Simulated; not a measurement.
Problem. HfSi2 in space group Cmcm (No. 63; Si on 4c, Si on 4c, Hf on 4c) is relaxed with plane-wave PAW PBEsol. What lattice parameters of the conventional cell result?

Solution. a = 3.651 Å, b = 14.344 Å, c = 3.636 Å.

Problem. Give the free coordinates with the occupied sites.

Solution. In one choice of origin and axes:

```
atom  site  symmetry       x       y       z
----  ----  --------  ------  ------  ------
Si      4c       m2m  0.0000  0.0553  0.2500
Si      4c       m2m  0.0000  0.2499  0.7500
Hf      4c       m2m  0.0000  0.3953  0.2500
```

Problem. Is it a metal or does it have a gap at this level?

Solution. No gap at this level.

The PBEsol relaxation kept the symmetry of its start. The run is not spin-polarised. Scalar-relativistic: spin–orbit coupling is off unless named, which matters more the heavier the elements.

Potentials: the later of the program's two PAW sets.
